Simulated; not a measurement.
TiN (rock salt), relaxed and computed with several functionals (plane waves, PAW).

```csv
functional,a (Å),ΔH_f (eV/atom),B₀ by P(V) fit (GPa)
r²SCAN,4.232,-1.93,296
PBE,4.247,-1.70,277
PBEsol,4.204,-1.92,300
```

All cells were relaxed under the symmetry of their starts (and spin orders); stability against distortions was not tested throughout. Rows with no word on spin ran without spin polarisation.

Potentials: the later of the program's two PAW sets.

The program is a plane-wave DFT code.

Formation energies count from the lowest solids of the elements computed at the same level, not from gases.
